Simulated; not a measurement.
According to DFT-PBE with PAW potentials, LaAsO4 in the monoclinic phase (P2_1/c; Pearson symbol mP24) relaxes to a = 6.839 Å, b = 7.299 Å, c = 8.504 Å, β = 126.1°. As has 4 nearest neighbours from 1.71 Å (tetrahedral). Its formation energy from the elements is -2.35 eV/atom, with no fitted shifts.

The Kohn–Sham gap is 4.16 eV (indirect).

The workflow started from a Materials Project entry (that database holds measured and hypothetical structures alike); the Crystallography Open Database copy checked does not list it. Its standing as an ambient phase is unchecked. Symmetry was held in the PBE relaxation; its stability against distortions is not shown here. The references are the lowest solids computed at this level, not always the standard phases (solids in place of the gases). Scalar-relativistic: spin–orbit coupling is off unless named, which matters more the heavier the elements.

Potentials: the later of the program's two PAW sets.
